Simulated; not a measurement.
# How far is this InCu2 from the hull?

All numbers below come from DFT PBE, scalar-relativistic, plane waves, PAW. Settings: cutoff 420 eV, Γ-centred meshes spaced at most about 0.3 Å⁻¹, and about 0.25 Å⁻¹ or finer for metals (2π included), Gaussian smearing. No spin polarisation.

The zero of energy is the elements' standard structures at the same level; no fitted shifts are applied.

All energies are static (0 K, no zero-point motion).

The competitors are the elements and 4 reference phases of this chemical system (from databases or known types: In3Cu, In3Cu7, In7Cu10, InCu2), relaxed at the same level; some compounds that the Crystallography Open Database lists (In4Cu9) aren't among them, so the margin is a lower bound.

The candidate was reached from: random cell.

```
In Cu
1.0
     3.45369    0.00000    0.00000
     0.00000    3.45369    0.00000
     0.00000    0.00000    4.38339
In Cu
1 2
Direct
  0.00000 0.00000 0.00000
  0.00000 0.50000 0.50000
  0.50000 0.00000 0.50000
```

The lowest competing mixture at this composition:

| phase | space group | source | share of atoms | ΔE_f (eV/atom) |
| --- | --- | --- | --- | --- |
| In3Cu7 | P-1 (No. 2) | Materials Project | 0.7018 | -0.010 |
| In7Cu10 | C2/m (No. 12) | Materials Project | 0.2982 | -0.012 |

Problem. What are the hull's energy here, the candidate's formation energy and its margin?

Solution. The hull lies at -0.011 eV/atom, the weighted sum of the last column. The candidate has 0.152 eV/atom, which is at least 163 meV/atom above it (162 meV/atom from unrounded values). The candidate matches no cell in the subsets of the Crystallography Open Database and the Materials Project at hand. Whether it is a true minimum wasn't tested by phonons. The Crystallography Open Database lists this formula in another space group (No. 194).
